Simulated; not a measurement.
Input:

CoPdO2:
```yaml
crystal:
  lattice:
    - [1.40700, 0.81233, 5.88052]
    - [-1.40700, 0.81233, 5.88052]
    - [0.00000, -1.62466, 5.88052]
  atoms:
    - { symbol: Co, position: [0.50000, 0.50000, 0.50000] }
    - { symbol: Pd, position: [0.00000, 0.00000, 0.00000] }
    - { symbol: O, position: [0.88741, 0.88741, 0.88741] }
    - { symbol: O, position: [0.11259, 0.11259, 0.11259] }
```

This is the PBEsol-relaxed structure.

### Question
All from PBEsol (plane waves, PAW), unless another level is named. Estimate the electronic character.

### Answer
metallic (no gap).

### Question
And the density of states at the Fermi level?

### Answer
0.16 states/eV per atom (mean over ±0.08 eV).

### Question
Predict the formation energy from the elements (no fitted shifts).

### Answer
-0.87 eV/atom.

### Question
Predict the gap with spin–orbit coupling.

### Answer
none (metallic).

Space group R-3m. The cell was relaxed with PBEsol under the symmetry of its start; of distortions, only those at the zone centre were tested. The workflow began spin-polarised and lost its moments. No Hubbard U is applied. The compound may be a true metal, but semilocal functionals without U, or a wrong spin order, can also close a gap. The references are the lowest solids computed at this level, not always the standard phases (solids in place of the gases). Scalar-relativistic: spin–orbit coupling is off unless named, which matters more the heavier the elements.

Potentials: the earlier of the program's two PAW sets. The files were generated under PBE; for other functionals the program regenerates the frozen cores, and for LDA and PBEsol the local potential too.
